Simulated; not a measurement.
VN$_{4}$Si$_{2}$:
```yaml
crystal:
  lattice:
    - [2.86268, 0.00000, 0.00000]
    - [-1.43134, 2.47915, 0.00000]
    - [0.00000, 0.00000, 40.00000]
  atoms:
    - { symbol: N, position: [0.33333, 0.66667, 0.41479] }
    - { symbol: Si, position: [0.66667, 0.33333, 0.42758] }
    - { symbol: N, position: [0.66667, 0.33333, 0.47100] }
    - { symbol: V, position: [0.00000, 0.00000, 0.50000] }
    - { symbol: N, position: [0.66667, 0.33333, 0.52900] }
    - { symbol: Si, position: [0.66667, 0.33333, 0.57242] }
    - { symbol: N, position: [0.33333, 0.66667, 0.58521] }
```
The run is spin-polarised; directions of the spins, atom by atom: 0 0 0 ↑ 0 0 0.
The layer is periodic in x and y and isolated along z.

Relaxed with r²SCAN+D4.

Question: Tabulate the total density of states from r²SCAN+D4 (plane waves, PAW).

Answer: States/eV per cell of 7 atoms, means over 0.25 eV bins, energy of the bin centre from the valence-band maximum.

| E (eV) | total |
|---|---|
| -7.85 | 0.72 |
| -7.60 | 0.78 |
| -7.35 | 0.89 |
| -7.10 | 3.21 |
| -6.85 | 2.76 |
| -6.60 | 1.13 |
| -6.35 | 1.86 |
| -6.10 | 2.53 |
| -5.85 | 3.36 |
| -5.60 | 6.08 |
| -5.35 | 7.27 |
| -5.10 | 3.27 |
| -4.85 | 2.26 |
| -4.60 | 1.85 |
| -4.35 | 3.59 |
| -4.10 | 4.02 |
| -3.85 | 1.90 |
| -3.60 | 1.66 |
| -3.35 | 3.74 |
| -3.10 | 5.65 |
| -2.85 | 4.71 |
| -2.60 | 4.96 |
| -2.35 | 4.71 |
| -2.10 | 3.82 |
| -1.85 | 5.24 |
| -1.60 | 0.00 |
| -1.35 | 0.00 |
| -1.10 | 1.30 |
| -0.85 | 1.38 |
| -0.60 | 0.70 |
| -0.35 | 0.42 |
| -0.10 | 0.20 |
| 0.15 | 0.00 |
| 0.40 | 0.38 |
| 0.65 | 2.48 |
| 0.90 | 0.88 |
| 1.15 | 0.65 |
| 1.40 | 0.81 |
| 1.65 | 1.03 |
| 1.90 | 1.23 |
| 2.15 | 1.96 |
| 2.40 | 1.83 |
| 2.65 | 1.02 |
| 2.90 | 2.48 |
| 3.15 | 4.56 |
| 3.40 | 5.88 |
| 3.65 | 3.10 |
| 3.90 | 2.28 |
| 4.15 | 3.56 |
| 4.40 | 2.46 |
| 4.65 | 1.50 |
| 4.90 | 1.43 |
| 5.15 | 1.60 |

Space group P-6m2 (MA2Z4 (prismatic core, outer Z over the empty site)-type). The layer was typed in or built on a layer type; whether it exists free-standing was not checked. The r²SCAN+D4 relaxation kept the symmetry of its start; its stability against distortions is not shown here. Magnetic state: ferromagnetic, chosen from 2 collinear starts compared on coarse meshes (ties went to the first, and starts can fall back to one state), not a proven ground state. Other orbital occupations within this spin state were not tried. No Hubbard U is applied.

Potentials: the later of the program's two PAW sets.
